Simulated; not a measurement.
TaN:
```cif
data_NTa
_chemical_formula_sum 'Ta1 N1'
_space_group_name_H-M_alt 'P-6m2'
_space_group_IT_number 187
_space_group_name_Hall 'P -6 2'
_cell_length_a 2.92735
_cell_length_b 2.92735
_cell_length_c 2.87542
_cell_angle_alpha 90.000
_cell_angle_beta 90.000
_cell_angle_gamma 120.000
loop_
_atom_site_label
_atom_site_type_symbol
_atom_site_symmetry_multiplicity
_atom_site_Wyckoff_symbol
_atom_site_fract_x
_atom_site_fract_y
_atom_site_fract_z
_atom_site_occupancy
Ta1 Ta 1 a 0.00000 0.00000 0.00000 1
N1 N 1 f 0.66667 0.33333 0.50000 1
```

Relaxed at zero pressure with HSE06 in a plane-wave PAW code.

Problem. The volume is raised by 6 % and shape and atoms relax at that volume. What pressure results, and how do the axes share the change?

Solution. -19.1 GPa; a 2.1 %, b 2.1 %, c 1.7 %; the energy rises by 40 meV/atom.

Problem. Give the new structure.

Solution. 
Space group P-6m2 (No. 187); a = b = 2.988 Å, c = 2.926 Å, α = β = 90.00°, γ = 120.00°

```
atom  site  symmetry       x       y       z
----  ----  --------  ------  ------  ------
Ta      1a      -6m2  0.0000  0.0000  0.0000
N       1f      -6m2  0.6667  0.3333  0.5000
```

The phase is kept; no other phase was compared at this pressure.

A made-up cell: these elements were put on the sites of a structure type; the Crystallography Open Database files this formula in space group No. 187, but the cells were not matched. It is not the phase usual at ambient conditions, which is hexagonal ε-TaN; rock-salt TaN (space group No. 225) is a high-temperature phase. Symmetry was held in the HSE06 relaxation; whether a distortion lowers the energy is not shown. The run is not spin-polarised. The hybrid run found no gap, on a 9 × 9 × 8 k-mesh. Spin–orbit coupling is left out wherever it is not named.

Potentials: the later of the program's two PAW sets.
